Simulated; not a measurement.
Hf2SiB2:
```cif
data_B2Hf2Si
_chemical_formula_sum 'Hf2 Si1 B2'
_space_group_name_H-M_alt 'P-6m2'
_space_group_IT_number 187
_space_group_name_Hall 'P -6 2'
_cell_length_a 3.12884
_cell_length_b 3.12884
_cell_length_c 7.62725
_cell_angle_alpha 90.000
_cell_angle_beta 90.000
_cell_angle_gamma 120.000
loop_
_atom_site_label
_atom_site_type_symbol
_atom_site_symmetry_multiplicity
_atom_site_Wyckoff_symbol
_atom_site_fract_x
_atom_site_fract_y
_atom_site_fract_z
_atom_site_occupancy
Hf1 Hf 2 h 0.33333 0.66667 0.27904 1
Si1 Si 1 a 0.00000 0.00000 0.00000 1
B1 B 1 b 0.00000 0.00000 0.50000 1
B2 B 1 f 0.66667 0.33333 0.50000 1
```

Relaxed with PBEsol.

**Question.** Which orbitals make up the states near the Fermi level in DFT-PBEsol with PAW potentials?

**Answer.** Within 0.5 eV of the Fermi level: Hf 5d 71 %, Si 3p 14 %, B 2p 8 %. Projections are on Löwdin-orthogonalised atomic valence shells; empty p or d shells of many metals are not among them.

**Question.** Tabulate the density of states.

**Answer.** States/eV per cell of 5 atoms, in 0.25 eV bins, energy from the Fermi level.

```tsv
E (eV)	total	Hf 5d	B 2p	Si 3p
-7.85	0.87	0.22	0.23	0.06
-7.60	0.44	0.11	0.12	0.03
-7.35	0.32	0.07	0.09	0.03
-7.10	1.14	0.25	0.28	0.08
-6.85	1.89	0.38	0.46	0.12
-6.60	1.62	0.34	0.50	0.07
-6.35	0.72	0.14	0.33	0.04
-6.10	1.10	0.23	0.47	0.04
-5.85	1.19	0.23	0.61	0.06
-5.60	1.12	0.22	0.61	0.06
-5.35	0.82	0.17	0.48	0.03
-5.10	1.38	0.29	0.75	0.11
-4.85	1.83	0.44	0.88	0.24
-4.60	1.86	0.53	0.80	0.29
-4.35	2.23	0.59	1.04	0.34
-4.10	2.41	0.62	1.19	0.38
-3.85	1.89	0.51	0.75	0.46
-3.60	1.63	0.47	0.59	0.41
-3.35	1.56	0.54	0.57	0.31
-3.10	4.10	1.40	1.38	0.94
-2.85	4.88	1.74	1.36	1.35
-2.60	2.86	1.12	0.77	0.78
-2.35	1.97	0.86	0.49	0.50
-2.10	2.47	1.36	0.38	0.58
-1.85	2.63	1.56	0.36	0.53
-1.60	2.44	1.42	0.33	0.50
-1.35	3.33	1.95	0.43	0.68
-1.10	1.93	1.33	0.18	0.28
-0.85	1.27	0.90	0.12	0.17
-0.60	1.13	0.82	0.10	0.13
-0.35	1.31	0.99	0.09	0.13
-0.10	1.11	0.81	0.09	0.14
0.15	0.98	0.67	0.09	0.16
0.40	1.02	0.67	0.10	0.19
0.65	1.36	0.83	0.13	0.32
0.90	1.67	1.01	0.16	0.40
1.15	2.33	1.48	0.24	0.49
1.40	2.19	1.39	0.20	0.47
1.65	2.40	1.57	0.21	0.36
1.90	2.73	1.84	0.23	0.21
2.15	1.70	1.22	0.13	0.13
2.40	1.81	1.25	0.13	0.20
2.65	2.16	1.33	0.15	0.28
2.90	2.93	1.96	0.16	0.26
3.15	2.78	1.84	0.19	0.25
3.40	2.73	1.71	0.30	0.31
3.65	2.49	1.55	0.28	0.28
3.90	1.97	1.25	0.22	0.17
4.15	2.51	1.52	0.36	0.17
4.40	2.94	1.59	0.46	0.19
4.65	2.94	1.51	0.46	0.23
```

The start of the workflow was typed in or built on a structure type; neither database checked (COD, Materials Project) lists it. Its standing as an ambient phase is unchecked. Symmetry was held in the PBEsol relaxation; whether a distortion lowers the energy is not shown. The run is not spin-polarised. Spin–orbit coupling is left out wherever it is not named.

Potentials: the earlier of the program's two PAW sets. The files were generated under PBE; for other functionals the program regenerates the frozen cores, and for LDA and PBEsol the local potential too.
